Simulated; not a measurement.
Si2Ni (fluorite or antifluorite type), relaxed and computed with several functionals (plane waves, PAW).

```csv
functional,a (Å),ΔH_f (eV/atom),B₀ by P(V) fit (GPa)
PBEsol,5.388,-0.45,159
LDA,5.348,-0.47,166
PBE,5.445,-0.35,143
r²SCAN,5.387,-0.35,162
```

All cells were relaxed under the symmetry of their starts (and spin orders); stability against distortions was not tested throughout. Named crystals with no word on spin ran without spin polarisation.

Potentials: the earlier of the program's two PAW sets. The files were generated under PBE; for other functionals the program regenerates the frozen cores, and for LDA and PBEsol the local potential too.

The program is a plane-wave DFT code.

Formation energies count from the lowest solids of the elements computed at the same level, not from gases.
